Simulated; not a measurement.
The relaxed structure here is a generated cell of Nb: the first start was made by placing the elements on the sites of a structure type, and the end was not matched to a known phase here, so it may be hypothetical. Known forms of Nb include space group No. 229.

One stationary structure of Nb. Space group Pa-3 (No. 205). Level of theory: PBE (plane waves to 420 eV, PAW, scalar-relativistic).

```cif
data_Nb8
_chemical_formula_sum 'Nb8'
_space_group_name_H-M_alt 'Pa-3'
_space_group_IT_number 205
_space_group_name_Hall '-P 2ac 2ab 3'
_cell_length_a 5.30382
_cell_length_b 5.30382
_cell_length_c 5.30382
_cell_angle_alpha 90.000
_cell_angle_beta 90.000
_cell_angle_gamma 90.000
loop_
_atom_site_label
_atom_site_type_symbol
_atom_site_symmetry_multiplicity
_atom_site_Wyckoff_symbol
_atom_site_fract_x
_atom_site_fract_y
_atom_site_fract_z
_atom_site_occupancy
Nb1 Nb 8 c 0.16375 0.16375 0.16375 1
```

```yaml
volume_per_atom: 18.65 Å³
density: 8.27 g/cm³
band_gap: zero (metallic)
Density of states at the Fermi level: about 1.2 states/eV/atom (0.05 eV Fermi–Dirac broadening, 9×9×9 k-mesh)
shortest_distances: Nb–Nb 2.81 Å
k-mesh: 9×9×9
```

Band energies at high-symmetry points (eV from the Fermi level; labels of this space group; no spin-orbit coupling), from −5 eV up to 1.0 eV:

```csv
point,energies
Γ,-2.97 -2.97 -2.97 -2.77 -2.77 -2.77 -1.85 -1.85 -1.85 -1.60 -1.60 -1.60 -0.49 -0.49 -0.49 -0.38 -0.38 -0.38 -0.30 -0.30 0.02 0.02 0.02 0.14
X,-4.40 -4.40 -3.45 -3.45 -2.87 -2.87 -2.43 -2.43 -1.65 -1.65 -1.54 -1.54 -1.35 -1.35 -1.22 -1.22 -0.56 -0.56 0.20 0.20 0.38 0.38 0.49 0.49
M,-3.44 -3.44 -3.44 -3.44 -3.01 -3.01 -3.01 -3.01 -2.09 -2.09 -2.09 -2.09 -1.05 -1.05 -1.05 -1.05 -0.26 -0.26 -0.26 -0.26 0.37 0.37 0.37 0.37
R,-2.93 -2.93 -2.93 -2.93 -2.90 -2.90 -2.90 -2.90 -2.59 -2.59 -2.59 -2.59 -1.08 -1.08 -1.08 -1.08 -0.44 -0.44 -0.44 -0.44 -0.38 -0.38 -0.38 -0.38
X1,-4.40 -4.40 -3.45 -3.45 -2.87 -2.87 -2.43 -2.43 -1.65 -1.65 -1.54 -1.54 -1.35 -1.35 -1.22 -1.22 -0.56 -0.56 0.20 0.20 0.38 0.38 0.49 0.49
```

No spin polarisation in the result.

The run could not lose the symmetry of its start: the end is stationary, and may be a saddle point rather than a minimum.
